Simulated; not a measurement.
Given:

SnS2:
Space group P6₃mc (No. 186); a = b = 3.6313 Å, c = 11.4218 Å, α = β = 90.00°, γ = 120.00°

```tsv
atom	site	symmetry	x	y	z
Sn	2b	3m.	0.6667	0.3333	0.1251
S	2b	3m.	0.3333	0.6667	0.2534
S	2a	3m.	0.0000	0.0000	0.4964
```

This is the LDA-relaxed structure.

Task: All from plane-wave PAW LDA, unless another level is named. Give the Born charges (a third of the trace).

Result: Sn +3.92, S -1.96 e.

Task: Predict the Bader charges.

Result: Sn +1.45, S -0.73 e.

Task: Next, the electronic dielectric constant ε∞ (DFPT)?

Result: 9.26 (xx = yy), 7.72 (zz).

Space group P6_3mc. The workflow started from a Materials Project entry (that database holds measured and hypothetical structures alike); the Crystallography Open Database copy checked does not list it. It is not the phase usual at ambient conditions (space group No. 164). The LDA relaxation kept the symmetry of its start; its stability against distortions is not shown here. A crystal of weakly bound layers computed without a dispersion correction: the cell and the soft elastic constants depend strongly on that. Spin–orbit coupling is left out wherever it is not named.

Potentials: the later of the program's two PAW sets.
